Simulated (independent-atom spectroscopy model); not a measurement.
Model calculation of the angle-resolved photoelectron peak ratio of a uniform film on a substrate, with effective attenuation lengths from TPP-2M inelastic mean free paths (nominal band gaps) corrected for elastic scattering by the single-scattering albedo, Dirac-Hartree-Slater cross sections, magic-angle geometry in the dipole approximation. Angles are from the surface normal. Film La (5.75 g/cm³) on GaN (6.15 g/cm³), photon energy 1253.6 eV, peaks La 3d5/2 (film) and Ga 3p3/2 (substrate).

Attenuation lengths: 0.876 nm for the film peak in the film, 1.91 nm for the substrate peak in the film and 1.76 nm in the substrate.

Q: The model is R = R∞·[1 − exp(−d/(L_f cos θ))]/exp(−d/(L_s cos θ)), with L_f and L_s the lengths of the film and substrate peaks in the film, and R∞ = 3.818 the ratio of the two bulk signals. How thick is the film?

```
emission angle (°)  film/substrate ratio
                 0                  24.8
                10                  25.5
                20                  28.1
                30                  33.4
                40                  44.6
                45                  54.8
                50                  71.7
                55                   102
```

A: d = 3.6 nm. At normal emission 1 − exp(−d/L_f) = 0.984 and exp(−d/L_s) = 0.152, which gives R ≈ 24.8.
